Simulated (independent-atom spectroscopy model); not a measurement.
# Neutron scattering length density of Sr₂IrO₄

Material: Sr₂IrO₄, density 7.392 g/cm³ (from a DFT-relaxed cell). Calculated from tabulated bound coherent scattering lengths (real part) and cross sections, with absorption scaled as 1/v; nuclear scattering only. The compound holds a resonant absorber, so the scattering length and the 1/v rule are uncertain.

Wavelength 4.75 Å.

```
Scattering length density                                : 4.94 × 10⁻⁶ Å⁻²
Absorption coefficient                                   : 11.7 cm⁻¹
Incoherent coefficient                                   : 0.00124 cm⁻¹
N × coherent cross section (no crystal structure)        : 0.448 cm⁻¹
1/e length, absorption and incoherent                    : 0.858 mm
X-ray scattering length density at Cu Kα (rₑNΣf₁, Henke) : 52.4 × 10⁻⁶ Å⁻²
```
